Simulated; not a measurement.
An elastic tensor (GPa, Voigt order, standard axes) from DFT-PBEsol with PAW potentials:

|  | 1 | 2 | 3 | 4 | 5 | 6 |
|---|---|---|---|---|---|---|
| 1 | 496 | 173 | 173 | 0.0 | 0.0 | 0.0 |
| 2 | 173 | 496 | 173 | 0.0 | 0.0 | 0.0 |
| 3 | 173 | 173 | 496 | 0.0 | 0.0 | 0.0 |
| 4 | 0.0 | 0.0 | 0.0 | 107 | 0.0 | 0.0 |
| 5 | 0.0 | 0.0 | 0.0 | 0.0 | 107 | 0.0 |
| 6 | 0.0 | 0.0 | 0.0 | 0.0 | 0.0 | 107 |

Task: Which compound is it?
A. GePt, CsCl type
B. TaTe, CsCl type
C. Mo, bcc (W type)
D. FeBiO3, cubic perovskite

Result: C, Mo, bcc (W type)

Space group Im-3m (bcc (W type)). The cell was relaxed with PBEsol under the symmetry of its start. The run is not spin-polarised. As this level gives no gap, shear constants depend on the k-mesh and smearing (Fermi–Dirac, 0.1 eV here).

Potentials: the earlier of the program's two PAW sets. The files were generated under PBE; for other functionals the program regenerates the frozen cores, and for LDA and PBEsol the local potential too.
